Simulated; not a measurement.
Bi2VSe4 as a free-standing sheet: computed properties

Bi2VSe4:
```yaml
crystal:
  lattice:
    - [4.03996, 0.00000, 0.00000]
    - [-2.01998, 3.49871, 0.00000]
    - [0.00000, 0.00000, 46.00000]
  atoms:
    - { symbol: Se, position: [0.00000, 0.00000, 0.60850] }
    - { symbol: Bi, position: [0.66667, 0.33333, 0.42601] }
    - { symbol: Se, position: [0.66667, 0.33333, 0.52950] }
    - { symbol: Bi, position: [0.33333, 0.66667, 0.57399] }
    - { symbol: Se, position: [0.33333, 0.66667, 0.47050] }
    - { symbol: V, position: [0.00000, 0.00000, 0.50000] }
    - { symbol: Se, position: [0.00000, 0.00000, 0.39150] }
```
The run is spin-polarised; directions of the spins, atom by atom: 0 0 0 0 0 ↑ 0.
The layer is periodic in x and y and isolated along z.

Method: the unnamed program at the r²SCAN+D4 level (PAW). Lattice and atoms are relaxed at this level; other levels are named.

### Structure

| Quantity | Value |
|---|---|
| In-plane lattice | a = 4.040 Å |
| Distance between the outermost nuclei | 9.98 Å |

### Electronic structure

| Item | Value |
|---|---|
| Band gap | 0.58 eV (indirect) |
| Valence-band maximum | on the Γ–M line, about a third of the way from Γ |
| Conduction-band minimum | at Γ |
| Ionisation potential (Kohn–Sham) | 4.80 eV |
| Electron affinity (Kohn–Sham) | 4.22 eV |
| Electron effective mass, in the valley at Γ | 0.16 mₑ |
| Hole effective mass, in the valley on the Γ–M line, about a third of the way from Γ | 12 along x, 0.53 along y (mₑ) |

### Magnetism

| Quantity | Value |
|---|---|
| Magnetic order | ferromagnetic |
| Net moment | 0.43 μB per atom |

### Charges

| Quantity | Result |
|---|---|
| Bader charges | Se -1.06 to -0.67, Bi +1.13, V +1.20 e |

Space group P-3m1 (MnBi2Te4-type). The layer was typed in or built on a layer type; whether it exists free-standing was not checked. Symmetry was held in the r²SCAN+D4 relaxation; its stability against distortions is not shown here. Magnetic state: ferromagnetic, the only order run, not a proven ground state. The cell computed holds one magnetic atom, so no antiferromagnetic order was within reach. Other orbital occupations within this spin state were not tried. No Hubbard U is applied. Spin–orbit coupling is left out wherever it is not named.

Potentials: the later of the program's two PAW sets.
